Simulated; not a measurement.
**Hg2Ru2O7, one structure, two calculations**

Cell: a refined structure from the COD, atoms as given.

Space group Fd-3m:1 (No. 227); a = 10.2011 Å.

```csv
site,Wyckoff,site symmetry,x,y,z
Hg,16d,.-3m,0.1250,0.1250,0.6250
Ru,16c,.-3m,0.6250,0.6250,0.1250
O9,48f,2.mm,0.9420,0.7500,0.2500
O21,8b,-43m,0.0000,0.0000,0.5000
```

One atom of each set is listed; the run and its k-mesh use a cell of 22 atoms with edges of 7.21, 7.21, 7.21 Å.

First run. Computed with an electronic-structure code: DFT, PBE, plane waves and PAW, scalar-relativistic, collinear spin, 420 eV cutoff, Γ-centred 4×4×4 k-points, Fermi–Dirac smearing 0.02 eV. Start moments as typed (μB): 2 on each Ru, none on the rest.

```
site  V_zz (10²¹ V/m²)     η  m (μB)
  Hg            -18.94  0.00    0.00
  Ru             -8.02  0.00    0.12
  O9              4.45  0.29    0.02
```

Second run. The same atoms and settings, except that the mesh is 6×6×6 and the Fermi–Dirac smearing is 0.05 eV.

**Question.** What does the second run give?

**Answer.** 

```csv
site,V_zz,η,change of V_zz,m (μB)
Hg,-18.48,0.00,+0.46,0.00
Ru,-7.94,0.00,+0.08,0.00
O9,4.42,0.27,-0.03,0.00
```

The largest change of V_zz is on Hg, from -18.94 to -18.48. In per cent, |V_zz| changes by -2 on Hg, -1 on Ru, -1 on O (all sites that start above 2). Sites without a gradient aren't listed. The absolute magnetisation of the cell goes from 0.9 to 0.0 μB.

At this cell the principal stresses reach 5 GPa in size with PBE, which can matter for small gradients. Spin–orbit coupling is left out, which by the program's warning shifts gradients at and beside heavy atoms such as Hg by some per cent, and by up to a factor of two. Semilocal functionals can leave a metal where correlation in the d or f shell opens a gap in the real compound, and that would change the values at and beside Ru. With these PAW files V_zz is typically within 2 to 3 % of all-electron values, but misses above 10 % occur on Ru.
For the first run: The run lost most of its start moments on Ru; a state with other moments may lie lower. The magnetic order is the one that the run reached from its start moments, not necessarily the measured one (the real compound may not order at all).
For the second run: The start moments die out, and the run ends without spin.

Cost: of two timed runs behind this (inputs of 22 atoms), the shorter took 67 s of wall time and the longer 1.8 min, on 2 threads of Arm Neoverse V2. Launch command: `dft run input.yaml --threads 2 --pin off --max-ram 5120MiB --backend cpu --events-out ev --progress --plain --runs-dir out`. The hosts were shared with other jobs. The program was a development build.
